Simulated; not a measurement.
AgI (rock salt), relaxed with LDA (plane waves, PAW): a = b = c = 5.9001 Å, α = β = γ = 90.00°.

```
Quantity              Result
--------------------  ------
gap (eV)                0.16
B₀ by P(V) fit (GPa)    55.8
```

Q: The same phase is relaxed and computed with HSE06 in the same code. What are the cell and these values now?

A: a = 6.155 Å, b = 6.155 Å, c = 6.155 Å, α = 90.00°, β = 90.00°, γ = 90.00°.

- gap (eV): 1.86
- B₀ by P(V) fit (GPa): 34.3

Not the usual ambient phase: AgI, rock salt. All cells were relaxed under the symmetry of their starts (and spin orders); stability against distortions was not tested throughout. Named crystals with no word on spin ran without spin polarisation. Spin–orbit coupling is left out wherever it is not named.

Potentials: the earlier of the program's two PAW sets. The files were generated under PBE; for other functionals the program regenerates the frozen cores, and for LDA and PBEsol the local potential too.

The program is a plane-wave DFT code.
